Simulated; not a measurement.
InSe:
Space group R3m, hexagonal axes (No. 160); a = 4.087 Å, b = 4.087 Å, c = 27.917 Å, α = 90.00°, β = 90.00°, γ = 120.00°

| atom | site | symmetry | x | y | z |
|---|---|---|---|---|---|
| In | 3a | 3m | 0.0000 | 0.0000 | 0.8933 |
| In | 3a | 3m | 0.0000 | 0.0000 | 0.9945 |
| Se | 3a | 3m | 0.0000 | 0.0000 | 0.3735 |
| Se | 3a | 3m | 0.0000 | 0.0000 | 0.1810 |
(The calculation used a cell of 4 atoms; values per cell refer to that cell.)

Relaxed at zero pressure with DFT-PBE with PAW potentials.

Q: The volume is raised by 3 % and shape and atoms relax at that volume. What pressure results, and how do the axes share the change?

A: -0.1 GPa; a 0.0 %, b 0.0 %, c 2.9 %; the energy rises by 0 meV/atom.

Q: The gap sampled on the k-mesh is 0.77 eV before. And after?

A: 0.90 eV.

Q: Give the new structure.

A: 
Space group R3m, hexagonal axes (No. 160); a = b = 4.0885 Å, c = 28.7363 Å, α = β = 90.00°, γ = 120.00°

```tsv
atom	site	symmetry	x	y	z
In	3a	3m	0.0000	0.0000	0.8947
In	3a	3m	0.0000	0.0000	0.9931
Se	3a	3m	0.0000	0.0000	0.3708
Se	3a	3m	0.0000	0.0000	0.1837
```

The phase is kept; no other phase was compared at this pressure.

The first step of the workflow began from a Materials Project structure, measured or hypothetical; the Crystallography Open Database files this formula in space group No. 160, but the cells were not matched. Symmetry was held in the PBE relaxation; its stability against distortions is not shown here. The volume lies over 15 % above that of the usual cell of this phase: another minimum, or an error of the functional. A crystal of weakly bound layers computed without a dispersion correction: the cell and the soft elastic constants depend strongly on that. Spin–orbit coupling is left out wherever it is not named.

Potentials: the later of the program's two PAW sets.
